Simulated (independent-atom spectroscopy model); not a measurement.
# X-ray fluorescence of LiNi₅O₅F

Material: LiNi₅O₅F, density 5.907 g/cm³ (from a DFT-relaxed cell). Calculated with the Sherman equation for a thick sample under monochromatic light: primary fluorescence only, ideal detector. Only a fixed set of main lines is modelled (Kα, Kβ; from Sc Lℓ, Lη, Lα, Lβ1-4,6,15, Lγ1-3; from Gd Mα and Mβ, which are rough), and Siegbahn partners within 80 eV are merged at their weighted mean. Lines under 1 keV or 0.3 % are left out.

Conditions: 22.163 keV photons, incidence 90°, take-off 30° from the surface.

```csv
energy (keV),assignment,relative intensity,depth (μm)
7.472,"Ni Kα1,2",100.0,15
8.265,"Ni Kβ1,3",17.0,19
```

The depth is the 1/e sampling depth of each line in this geometry.

No peak is listed for Li, O, F: its lines are not excited, lie outside the range or fall under the cut.
